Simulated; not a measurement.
Nb2OSTe:
```
CELL_PARAMETERS angstrom
      4.08969     0.00000     0.00000
      0.00000     4.08969     0.00000
      0.00000     0.00000    34.00000
ATOMIC_POSITIONS crystal
  O  0.00000 0.00000 0.47768
  Nb 0.50000 0.00000 0.49381
  Nb 0.00000 0.50000 0.49381
  Te 0.50000 0.50000 0.55340
  S  0.50000 0.50000 0.44660
```
Free-standing layer in the xy plane with vacuum along z and no interaction between images.

In-plane strain on the PBE-relaxed layer, atoms relaxed; PBE in a plane-wave PAW code. Strained cells keep the symmetry that the strain leaves and are not enlarged, so buckling under compression is not allowed; words on stability below refer to the unstrained layer.

```csv
strain x / y (%),ΔE (meV/atom),tension xx (N/m),tension yy (N/m),thickness (Å),work function on the Te side (eV)
-2 / -2,(withheld),(withheld),(withheld),(withheld),(withheld)
-1 / 0,1.3,-1.27,-0.31,3.65,4.19
0 / 0,0.0,0.00,0.00,3.63,4.19
1 / 0,1.3,1.21,0.30,3.61,4.18
2 / 2,(withheld),(withheld),(withheld),(withheld),(withheld)
4 / 4,47.8,5.08,5.08,3.43,4.21
```

Problem. Fill in the missing entries.

Solution. 
- 2 / 2, ΔE (meV/atom): 12.8
- 2 / 2, tension xx (N/m): 2.97
- 2 / 2, tension yy (N/m): 2.97
- 2 / 2, thickness (Å): 3.55
- 2 / 2, work function (eV): 4.17
- -2 / -2, ΔE (meV/atom): 14.1
- -2 / -2, tension xx (N/m): -3.59
- -2 / -2, tension yy (N/m): -3.59
- -2 / -2, thickness (Å): 3.71
- -2 / -2, work function (eV): 4.21

Space group P4mm (V2Se2O-type). The layer was typed in or built on a layer type; whether it exists free-standing was not checked. Symmetry was held in the PBE relaxation; its stability against distortions is not shown here. The workflow began spin-polarised and lost its moments. Scalar-relativistic: spin–orbit coupling is off unless named, which matters more the heavier the elements.

Potentials: the later of the program's two PAW sets.
